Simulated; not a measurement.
WP$_{4}$Si$_{2}$:
```xyz
7
Lattice="3.4777 0.0000 0.0000 -1.7388 3.0118 0.0000 0.0000 0.0000 45.0000" Properties=species:S:1:pos:R:3 pbc="T T F"
P      0.0000     2.0078    17.8157
Si     1.7388     1.0039    18.8361
P      1.7388     1.0039    21.0786
W      0.0000     0.0000    22.5000
P      1.7388     1.0039    23.9214
Si     1.7388     1.0039    26.1639
P      0.0000     2.0078    27.1843
```
Free-standing layer in the xy plane with vacuum along z and no interaction between images.

In-plane strain on the PBE-relaxed layer, atoms relaxed; plane-wave PAW PBE. Band edges on the k-mesh, from the upper vacuum level. Strained cells keep their symmetry and size, so buckling under compression is not allowed; words on stability below refer to the unstrained layer.

```
strain x / y (%)  ΔE (meV/atom)  tension xx (N/m)  tension yy (N/m)  thickness (Å)  VBM (eV)  CBM (eV)
----------------  -------------  ----------------  ----------------  -------------  --------  --------
-4 / -4                    43.0            -12.33            -12.33           9.60     -4.71     -3.90
-2 / -2                    10.5             -5.79             -5.79           9.48     -4.87     -4.22
-1 / 0                      1.0             -2.25             -0.54           9.40     -5.01     -4.46
0 / 0                       0.0              0.00              0.00           9.37     -5.06     -4.54
1 / 0                       1.0              2.12              0.54           9.34     -5.11     -4.61
2 / 2                       9.9              5.14              5.14           9.26     -5.26     -4.81
4 / 4                      38.6              9.65              9.65           9.16     -5.32     -5.04
```

Space group P-6m2 (MA2Z4 (prismatic core, outer Z over the empty site)-type). The layer was typed in or built on a layer type; whether it exists free-standing was not checked. The PBE relaxation kept the symmetry of its start; its stability against distortions is not shown here. No spin polarisation was allowed. Spin–orbit coupling is left out wherever it is not named.

Potentials: the later of the program's two PAW sets.

Edges and masses are those of Kohn–Sham bands, whose gap is no quasiparticle gap.
